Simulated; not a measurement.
Cr2Rh2C:
```xyz
5
Lattice="1.3632 0.7870 8.6679 -1.3632 0.7870 8.6679 0.0000 -1.5741 8.6679" Properties=species:S:1:pos:R:3 pbc="T T T"
Cr     0.0000     0.0000    16.1923
Cr     0.0000     0.0000     9.8114
Rh     0.0000     0.0000     3.1739
Rh     0.0000     0.0000    22.8298
C      0.0000     0.0000     0.0000
```

Relaxed with r²SCAN. Special points in fractions of this cell's reciprocal vectors: Γ (0.000, 0.000, 0.000); T (0.500, 0.500, 0.500); H2 (0.828, 0.172, 0.500); H0 (0.500, -0.172, 0.172); L (0.500, 0.000, 0.000); S0 (0.336, -0.336, 0.000); S2 (0.664, 0.000, 0.336); F (0.500, 0.000, 0.500).

Task: List the band energies nearest the Fermi level at these points for DFT-r²SCAN with PAW potentials.

Result: In eV from the Fermi level; about four levels below and three above (degenerate sets whole), none deeper than 8.9 eV; points with the same levels are listed once.

| k | below | above |
|---|---|---|
| Γ | -0.94 -0.94 -0.39 -0.39 -0.17 | 0.11 0.11 1.13 1.13 |
| T | -1.27 -1.27 -0.31 -0.31 -0.31 | 0.47 0.47 0.86 0.86 |
| H2 | -1.95 -1.49 -0.58 -0.52 | 0.45 0.69 1.05 |
| L | -2.25 -1.85 -0.89 -0.75 | 0.32 0.57 0.70 |
| S0 | -1.95 -1.49 -0.57 -0.53 | 0.44 0.70 1.04 |
| F | -2.22 -1.90 -1.40 -0.68 | 0.58 0.62 0.67 |

Space group R-3m. The first step of the workflow began from a Materials Project structure, measured or hypothetical; the Crystallography Open Database copy checked does not list it. Whether it is the stable phase at ambient conditions was not checked. Symmetry was held in the r²SCAN relaxation; its stability against distortions is not shown here. No spin polarisation was allowed. Spin–orbit coupling is left out wherever it is not named.

Potentials: the later of the program's two PAW sets.
